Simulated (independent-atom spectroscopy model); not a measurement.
Simulated ion backscattering from a thin film (Rutherford cross sections with L'Ecuyer screening, mean atomic weights, no energy loss or resonances); ideal resolution, and atoms about as light as the ion give no peak. Conditions: 2 MeV ⁷Li ions, scattering angle 170°.

Question: Which composition gives this spectrum?

```csv
energy (keV),relative intensity
140,0.72
695,2.2
1481,100.0
```

In this model the signal per atom, relative to the largest, is 0.00959 for the peak at 140, 0.0893 for the peak at 695, 1.00 for the peak at 1481.

A. Nb₂AlC
B. Nb₄AlC₃
C. Nb₃Al₂C
D. Nb₃AlC₂

Answer: B. Assignments: 140 C, 695 Al, 1481 Nb. Intensity over signal per atom gives C 0.72/0.00959 ≈ 75, Al 2.2/0.0893 ≈ 25, Nb 100.0/1.00 ≈ 100, in the ratio 3 : 1 : 4.
